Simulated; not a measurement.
SnS (rock salt)

```yaml
crystal:
  lattice:
    - [0.00000, 2.87189, 2.87189]
    - [2.87189, 0.00000, 2.87189]
    - [2.87189, 2.87189, 0.00000]
  atoms:
    - { symbol: Sn, position: [0.50000, 0.50000, 0.50000] }
    - { symbol: S, position: [0.00000, 0.00000, 0.00000] }
```

This relaxed cell (volume V₀) is scaled evenly in all directions, its shape held. Symmetry pins the atoms to their sites.

These are PBEsol (plane waves to 420 eV, PAW, scalar-relativistic) values and carry that method's errors. k mesh 14×14×14 (Γ-centred), Fermi-Dirac smearing 0.05 eV. Compression counts positive. SnS was relaxed with its symmetry unable to fall. The relaxation of SnS began in P3_121 and ended in this group. This is one of several known forms of SnS; the measured ambient cells at hand have space group No. 62.

At one point of the scan the stress tensor (GPa) is:

```
   11.5      0.0      0.0
    0.0     11.5      0.0
    0.0      0.0     11.5
```

**Question.** Which point is it?
(A) V/V₀ = 0.893
(B) V/V₀ = 0.840
(C) V/V₀ = 0.867
(D) V/V₀ = 0.947

**Answer.** C, V/V₀ = 0.867

(Under strain, the slope of the energy per volume gives the stress and its curvature an elastic modulus.)
